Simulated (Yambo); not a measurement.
Yambo run on a free-standing GaSe monolayer (symmetry P-6m2, slab cell 18.5 Å high). The wavefunctions come from this Quantum ESPRESSO step (PBE, PseudoDojo stringent norm-conserving files, scalar-relativistic):

```
&CONTROL
  calculation = 'nscf'
  pseudo_dir = './pseudo'
  outdir = './out'
/
&SYSTEM
  ibrav = 0
  nat = 4
  ntyp = 2
  ecutwfc = 114.0
  ecutrho = 456.0
  occupations = 'fixed'
  force_symmorphic = .true.
  nbnd = 237
  assume_isolated = '2D'
/
&ELECTRONS
  conv_thr = 4e-09
  diago_full_acc = .true.
  diago_thr_init = 1e-08
/
ATOMIC_SPECIES
Ga 69.7230 Ga.upf
Se 78.9710 Se.upf
CELL_PARAMETERS angstrom
  3.749520324678   0.000000000000   0.000000000000
 -1.874760162339   3.247179853177   0.000000000000
  0.000000000000   0.000000000000  18.500000000000
ATOMIC_POSITIONS crystal
Ga   0.000000000000   0.000000000000  -0.065700031600
Ga   0.000000000000   0.000000000000   0.065700031600
Se   0.666666666667   0.333333333333   0.128775245600
Se   0.666666666667   0.333333333333  -0.128775245600
K_POINTS automatic
6 6 1 0 0 0
```

Yambo input:

```
rim_cut
gw0
dyson
el_el_corr
HF_and_locXC
ppa
em1d
rim_w
RandQpts= 1000000
RandGvec= 2 Ry
CUTGeo= "slab z"
EXXRLvcs= 114 Ry
VXCRLvcs= 456 Ry
Chimod= "HARTREE"
% BndsRnXp
 27 | 236 |
%
NGsBlkXp= 8 Ry
% LongDrXp
 1.0 | 1.0 | 0.0 |
%
RandGvecW= 996 mRy
PPAPntXp= 27.2114 eV
% GbndRnge
 1 | 236 |
%
GTermKind= "BG"
DysSolver= "n"
ExtendOut
% QPkrange
 1 | 1 | 45 | 46 |
 2 | 2 | 45 | 46 |
 4 | 4 | 45 | 46 |
 7 | 7 | 45 | 46 |
%
```

k points by index: 1 = Γ, 2 = (0, 0.167), 4 = M, 7 = K.

Table of the .qp output:

```
#    K-point    Band    Eo [eV]    E [eV]    E-Eo [eV]    Vxc [eV]    Vnlxc [eV]    Sc|Eo [eV]    Sc|E [eV]    dSc/dw|Eo [eV]    Re(Z)    Im(Z)
#
    1    45    -0.089119    -0.887002    -0.797883    -12.84781    -14.93181    1.054879    1.286118    -7.884172    0.775342    -0.002632
    1    46    2.139534    2.823305    0.683771    -13.11899    -9.395114    -2.854892    -3.040108    -7.368371    0.786908    -0.002562
    2    45    0.000000    -0.777932    -0.777932    -13.19718    -15.26492    1.063264    1.289807    -7.922121    0.774505    -0.002600
    2    46    3.217822    4.017656    0.799834    -13.81329    -9.724364    -3.062127    -3.289088    -7.718792    0.779012    -0.002859
    4    45    -1.307071    -2.155703    -0.848632    -12.46726    -14.87222    1.300288    1.556327    -8.207875    0.768258    -0.002397
    4    46    2.353416    3.071907    0.718491    -12.71669    -8.861681    -2.937869    -3.136515    -7.520812    0.783454    -0.002575
    7    45    -1.402107    -2.236765    -0.834659    -13.54632    -16.47644    1.831716    2.095464    -8.595611    0.759935    -0.002928
    7    46    2.605070    2.995238    0.390168    -10.12245    -6.545399    -3.082295    -3.186888    -7.293719    0.788619    -0.526126E-3
```
(The two width columns are left out.) Convergence of these settings isn't established.

Spin-orbit coupling is not included.

Geometry relaxed with PBEsol.
